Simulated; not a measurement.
Given:

LiF:
```cif
data_FLi
_chemical_formula_sum 'Li1 F1'
_space_group_name_H-M_alt 'P 1'
_space_group_IT_number 1
_cell_length_a 2.76427
_cell_length_b 2.76427
_cell_length_c 2.76427
_cell_angle_alpha 60.000
_cell_angle_beta 60.000
_cell_angle_gamma 60.000
loop_
_space_group_symop_operation_xyz
  'x, y, z'
loop_
_atom_site_label
_atom_site_type_symbol
_atom_site_fract_x
_atom_site_fract_y
_atom_site_fract_z
_atom_site_occupancy
Li1 Li 0.00000 0.00000 0.00000 1
F1 F 0.50000 0.50000 0.50000 1
```

This is the LDA-relaxed structure.

Task: All from LDA in a plane-wave PAW code, unless another level is named. Predict the static dielectric constant ε0 (ions relaxed, cell fixed).

Result: 8.23.

Task: What about the Born charges (a third of the trace)?

Result: Li +1.04, F -1.04 e.

Task: Next, the electronic dielectric constant ε∞ (DFPT)?

Result: 2.12.

Space group Fm-3m (rock salt). Symmetry was held in the LDA relaxation; phonons on a q-mesh show no instability.

Potentials: the later of the program's two PAW sets.
